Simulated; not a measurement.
With PBE in a plane-wave PAW code, ZrGe₂ in the orthorhombic phase (Cmcm; Zr on 4c, Ge on 4c, Ge on 4c) relaxes to a = 3.846 Å, b = 15.132 Å, c = 3.809 Å. Against the elements it lies at -0.61 eV/atom, with no fitted shifts.

Electronic character: metallic (no gap).

The first step of the workflow began from a Materials Project structure, measured or hypothetical; the Crystallography Open Database files this formula in space group No. 63, but the cells were not matched. Whether it is the stable phase at ambient conditions was not checked. Symmetry was held in the PBE relaxation; its stability against distortions is not shown here. The run is not spin-polarised. The references are the lowest solids computed at this level, not always the standard phases. Spin–orbit coupling is left out wherever it is not named.

Potentials: the later of the program's two PAW sets.
